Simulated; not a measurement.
**Question.** Each is relaxed and computed with an electronic-structure code at the r²SCAN level (PAW). Which is the only one with a gap?
A) EuPAu, P6_3/mmc (P on 2c, Eu on 2a, Au on 2d)
B) EuBPd3, cubic perovskite
C) CsEuCl3, cubic perovskite
D) EuBRh3, cubic perovskite

**Answer.** C, CsEuCl3, cubic perovskite. CsEuCl3: gap 1.12 eV (direct); EuBRh3: metal; EuBPd3: metal; EuPAu: metal. Caveat: open 4f shells can settle in a state that is not the lowest. Spin orders computed, not proven ground states: CsEuCl3, cubic perovskite ferromagnetic; EuBRh3, cubic perovskite ferrimagnetic (small Rh moments opposite to those of Eu); EuBPd3, cubic perovskite ferromagnetic; EuPAu, P6_3/mmc (P on 2c, Eu on 2a, Au on 2d) ferromagnetic. Standing as an ambient phase not checked: CsEuCl3, cubic perovskite; EuBRh3, cubic perovskite; EuBPd3, cubic perovskite; EuPAu, P6_3/mmc (P on 2c, Eu on 2a, Au on 2d). All cells were relaxed under the symmetry of their starts (and spin orders); stability against distortions was not tested throughout. No Hubbard U is applied. Scalar-relativistic: spin–orbit coupling is off unless named, which matters more the heavier the elements.

Potentials: the later of the program's two PAW sets.
